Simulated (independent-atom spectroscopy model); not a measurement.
## X-ray fluorescence of Ca₃Cd₂

Material: Ca₃Cd₂, density 3.672 g/cm³ (from a DFT-relaxed cell). Calculated with the Sherman equation for a thick sample under monochromatic light: primary fluorescence only, ideal detector. Only a fixed set of main lines is modelled (Kα, Kβ; from Sc Lℓ, Lη, Lα, Lβ1-4,6,15, Lγ1-3; from Gd Mα and Mβ, which are rough), and Siegbahn partners within 80 eV are merged at their weighted mean. Lines under 1 keV or 0.3 % are left out.

Input settings:

```yaml
task: "xrf"
elements: ["Ca", "Cd"]
counts: [3, 2]
density: 3.672   # g/cm^3
photon_energy: 59.54   # keV
incidence_angle: 45   # deg
take_off_angle: 45   # deg
```

Conditions: 59.54 keV photons, incidence 45°, take-off 45° from the surface.

```csv
energy (keV),assignment,relative intensity,depth (μm)
3.133,"Cd Lα1,2",0.31,4.8
22.984,Cd Kα2,52.3,120
23.174,Cd Kα1,100.0,120
26.083,"Cd Kβ1,3",34.5,150
26.644,Cd Kβ2,6.4,160
```

The depth is the 1/e sampling depth of each line in this geometry.

No peak is listed for Ca: its lines are not excited, lie outside the range or fall under the cut.
